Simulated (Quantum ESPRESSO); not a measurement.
Field gradients of H4IN from a PBE PAW density (pw.x of a modified build of Quantum ESPRESSO, JTH datasets) with the all-electron reconstruction of Petrilli and co-workers. The input of pw.x:

```
&CONTROL
  calculation = 'scf'
  prefix = 'x'
  pseudo_dir = './pseudo'
  outdir = './out'
  tprnfor = .true.
/
&SYSTEM
  ibrav = 0
  nat = 12
  ntyp = 3
  ecutwfc = 60
  ecutrho = 240
  occupations = 'fixed'
  nbnd = 20
/
&ELECTRONS
  conv_thr = 1e-11
/
ATOMIC_SPECIES
H 1.008 H.GGA_PBE-JTH.UPF
I 126.904 I.GGA_PBE-JTH.UPF
N 14.007 N.GGA_PBE-JTH.UPF
CELL_PARAMETERS angstrom
    6.149450000000     0.000000000000     0.000000000000
    0.000000000000     6.149450000000     0.000000000000
    0.000000000000     0.000000000000     4.413680000000
ATOMIC_POSITIONS crystal
H      0.362440000000     0.500000000000     0.134690000000
H      0.000000000000     0.862440000000     0.134690000000
H      0.637560000000     0.500000000000     0.134690000000
H      0.000000000000     0.137560000000     0.134690000000
H      0.862440000000     0.000000000000     0.865310000000
H      0.500000000000     0.637560000000     0.865310000000
H      0.137560000000     0.000000000000     0.865310000000
H      0.500000000000     0.362440000000     0.865310000000
I      0.000000000000     0.500000000000     0.442407267767
I      0.500000000000     0.000000000000     0.557592732233
N      0.500000000000     0.500000000000     0.000000000000
N      0.000000000000     0.000000000000     0.000000000000
K_POINTS automatic
4 4 5 0 0 0
```
The cell was made here from a computed Materials Project entry: I9 and its equivalents moved by 0.04 Å along (0.00, 0.00, -1.00), space group kept. The parent is H4IN in P4/nmm; whether this form has been observed was not checked. Stability against distortions was not tested.

Vzz is the sum of three terms, each taken along its main axis: the smooth valence density, the ions (nucleus and frozen core) with the augmentation charges of all other spheres, and the all-electron minus smooth density in the atom's own sphere. The split hangs on the datasets.  Cores are frozen. Against all-electron runs on small test molecules, this scheme's |Vzz| missed by −3 to +1 % on H. I had no test against all-electron runs. Spin–orbit coupling is left out, a limit on I.

| site | smooth valence density | ions and other spheres | own sphere | Vzz (a.u.) |
|---|---|---|---|---|
| H (atoms 1, 2, 3, 4, 5, 6, …) | -1.144 | 1.441 | ? | ? |
| I (atoms 9, 10) | 0.001 | -0.005 | ? | ? |

Q: Some entries are withheld; supply them.

A: 
- H (atoms 1, 2, 3, 4, 5, 6, …), own sphere: -0.004
- H (atoms 1, 2, 3, 4, 5, 6, …), Vzz (a.u.): 0.293
- I (atoms 9, 10), own sphere: -0.338
- I (atoms 9, 10), Vzz (a.u.): -0.342
